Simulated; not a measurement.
Screening note. When phonons scatter at every half wavelength, the thermal conductivity falls to a floor that sound speeds and atom density alone fix.

The yardstick is SiO2 (P3₂21, hP9), which is α-quartz; the P3₁21 row is its mirror image, the same material by symmetry and no independent candidate. High-temperature limit of the Cahill–Pohl model. A layer 10 nm thick carries 1 GW/m².

Computed with a plane-wave PAW program. v_l, v_t, Young's modulus: r²SCAN, elastic tensor, Hill average; volume per atom: r²SCAN, relaxed cell; gap: r²SCAN.

Model phases, started by placing the elements on a structure type or from a typed cell, with no claim that they are known: Ga2O3 (bixbyite); MgSe (zinc blende). Runs started from generated or typed cells of the structure named: diamond; 2H-SiC. Not checked to be the ambient phase: 6H-ZnS. Of the phases: diamond is metastable against graphite at zero pressure. Over 15 meV/atom above the lowest phase of their formula at hand: Ga2O3 (bixbyite) (34 meV/atom, r²SCAN). Spin–orbit coupling is left out unless named; in separate runs it moves the gap by Li2Se −0.12 eV (r²SCAN), MgSe (zinc blende) −0.12 eV (r²SCAN), SrTe −0.27 eV (r²SCAN); no shift is given for Ga2O3 (bixbyite).

```csv
crystal,v_l (km/s),v_t (km/s),V (Å³/atom),Young's modulus (GPa),E_g (eV)
LiCl (rock salt),5.63,3.37,16.70,58.3,7.29
Ga2O3 (bixbyite),7.37,3.90,9.94,249,3.25
"SiO2 (P3₂21, hP9), reference",6.07,4.09,12.62,95.7,6.60
LiF (rock salt),7.55,4.61,7.94,139,10.33
6H-ZnS,5.52,2.94,19.57,92.9,2.73
Li2Se (anti-fluorite),5.04,3.15,17.87,67.3,3.48
diamond,18.29,12.46,5.64,1170,4.36
2H-SiC,12.41,7.90,10.34,466,2.65
MgSe (zinc blende),4.74,2.33,26.29,47.5,3.33
"SiO2 (P3₁21, hP9)",6.07,4.09,12.62,95.7,6.60
Li2S (anti-fluorite),7.34,4.61,15.35,82.8,3.87
SrTe (rock salt),3.70,2.18,37.69,55.5,2.17
```

Definitions used: κ_min = k_B n^(2/3)(v_l + 2v_t)/2.48 = 0.5567 (v_l + 2v_t)/V^(2/3); drop = flux × thickness/κ_min; relative value = κ_min/κ_min,ref.

Problem. From the table, find κ_min, temperature drop and relative κ_min for 2H-SiC.

Solution. 
κ_min = 0.5567 × (12.41 + 2 × 7.90)/10.34^(2/3) = 3.309 W/(m·K); temperature drop: 1 GW/m² × 10 nm/3.309 = 3.0 K; relative κ_min: 3.309/1.464 = 2.26.

Problem. Rank all rows by relative κ_min, lowest first.

Solution. The same steps for every row:

| crystal | κ_min (W/(m·K)) | temperature drop (K) | κ_min (relative) |
|---|---|---|---|
| LiCl (rock salt) | 1.054 | 9.5 | 0.72 |
| Ga2O3 (bixbyite) | 1.827 | 5.5 | 1.25 |
| SiO2 (P3₂21, hP9), reference | 1.464 | 6.8 | 1.00 |
| LiF (rock salt) | 2.346 | 4.3 | 1.60 |
| 6H-ZnS | 0.874 | 11 | 0.60 |
| Li2Se (anti-fluorite) | 0.924 | 11 | 0.63 |
| diamond | 7.592 | 1.3 | 5.19 |
| 2H-SiC | 3.309 | 3.0 | 2.26 |
| MgSe (zinc blende) | 0.592 | 17 | 0.40 |
| SiO2 (P3₁21, hP9) | 1.464 | 6.8 | 1.00 |
| Li2S (anti-fluorite) | 1.493 | 6.7 | 1.02 |
| SrTe (rock salt) | 0.399 | 25 | 0.27 |

In order of relative κ_min, lowest first: SrTe (0.27 ± 0.0061), MgSe (zinc blende) (0.40 ± 0.0090), 6H-ZnS (0.60 ± 0.013), Li2Se (0.63 ± 0.014), LiCl (0.72 ± 0.016), SiO2 (P3₂21, hP9) (1.00 ± 0.022) ≈ SiO2 (P3₁21, hP9) (1.00 ± 0.022) ≈ Li2S (1.02 ± 0.023), Ga2O3 (bixbyite) (1.25 ± 0.028), LiF (1.60 ± 0.036), 2H-SiC (2.26 ± 0.051), diamond (5.19 ± 0.12). The ± follows from allowances picked for this note (v_l 3 %, v_t 3 %, volume per atom 1 %), carried to first order and added in quadrature, each row's own inputs moving alone; ≈ joins neighbours closer than their two ± added in quadrature. On this figure 5 of 11 other rows lie clearly below the reference, as a heat barrier should.

Problem. How does κ_min go with Young's modulus in this set, and what is the usual reason?

Solution. κ_min rises with Young's modulus in these rows (rank correlation 0.90 over 12 rows). The usual reason: stiff bonds mean fast sound.

κ_min estimates the floor for disordered forms near or above the Debye temperature; it is no prediction for the crystal, which as a rule conducts more, and far more where bonds are stiff. Only crystals with gaps over 1.2 eV at this level were drawn, so that electrons carry little heat when undoped. Where several phases of a formula are at hand, those over 0.1 eV/atom above the lowest were not drawn (by r²SCAN where it compared them, else by the largest value; a layered or molecular lowest phase counts only with a dispersion term); other phases could lie lower still. Crystals of Pb, Bi, Tl or Hg, those whose gap spin–orbit coupling moves by over 0.3 eV, and those of Te, I or Sb with no such test at hand were not drawn. Rows were sampled with a lean to familiar crystals, related or not, whatever their agreement with measurement; tables with many equal figures were not kept. Limits of the draw: no hydrogen; for moduli and speeds, an anisotropy index under 2.5, no layered crystals; no unfamiliar magnets, and cubic perovskites only if shown or known to be stable. As a rule kept out of such tables: 4f compounds, open-shell compounds run without a Hubbard term, cells found unstable in the tests at hand, cells close to a higher symmetry, and runs set to a pressure or over 12 % in volume from the crystal's fullest run.
